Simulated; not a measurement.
# Zr2Au and its competing phases

Method: DFT PBE, scalar-relativistic, plane waves, PAW. All cells share a 420 eV cutoff and Γ-centred k meshes spaced at most about 0.3 Å⁻¹ (about 0.25 or finer for metals, 2π included). No spin polarisation.

Formation energies are uncorrected and refer to the elements' standard structures at the same level.

All energies are static (0 K, no zero-point motion). These runs have no spin–orbit coupling, which can matter for Au.

The competitors are the elements and 6 reference phases of this chemical system (from databases or known types: Zr2Au, Zr3Au, ZrAu, ZrAu2, ZrAu3, ZrAu4), relaxed at the same level; other known phases may be missing.

The candidate was reached from: Au2S type (Pn-3m).

Space group Pn-3m:1 (No. 224). a = 5.862 Å, b = 5.862 Å, c = 5.862 Å, α = 90.00°, β = 90.00°, γ = 90.00°
| atom | site | symmetry | x | y | z |
| --- | --- | --- | --- | --- | --- |
| Zr | 4b | .-3m | 0.2500 | 0.2500 | 0.2500 |
| Au | 2a | -43m | 0.0000 | 0.0000 | 0.0000 |

Question: Where does it stand against these competitors?

Answer: Not the lowest form: another structure of the same formula lies lower. Its formation energy is 1.248 eV/atom. The lowest competing phase at this composition is this:

| phase | space group | source | share of atoms | ΔE_f (eV/atom) |
| --- | --- | --- | --- | --- |
| Zr2Au | I4/mmm (No. 139) | COD | 1.0000 | -0.432 |

The candidate lies 1.68 eV/atom above this phase. The candidate matches no cell in the subsets of the Crystallography Open Database and the Materials Project at hand. The margin is far too high for a likely synthesis. It has the cuprite type.
